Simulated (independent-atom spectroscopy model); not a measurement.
## Angle-resolved photoemission from 0.74 nm Ti on MgO

Simulated: angle-resolved photoelectron peak ratio of a uniform film on a substrate, with effective attenuation lengths from TPP-2M inelastic mean free paths (nominal band gaps) corrected for elastic scattering by the single-scattering albedo, Dirac-Hartree-Slater cross sections, magic-angle geometry in the dipole approximation. Angles are from the surface normal. Film Ti (4.05 g/cm³) on MgO (3.58 g/cm³), photon energy 5414.7 eV, peaks Ti 1s (film) and Mg 1s (substrate).

Attenuation lengths: 0.948 nm for the film peak in the film, 6.41 nm for the substrate peak in the film and 7.19 nm in the substrate.

The ratio is R = R∞·[1 − exp(−d/(L_f cos θ))]/exp(−d/(L_s cos θ)), with L_f and L_s the first two lengths and R∞ = 1.059 the ratio of the bulk signals, which holds the third.

| emission angle (°) | film/substrate ratio |
| --- | --- |
| 0 | 0.644 |
| 10 | 0.651 |
| 20 | 0.675 |
| 30 | 0.718 |
| 40 | 0.786 |
| 45 | 0.833 |
| 50 | 0.890 |
| 55 | 0.962 |
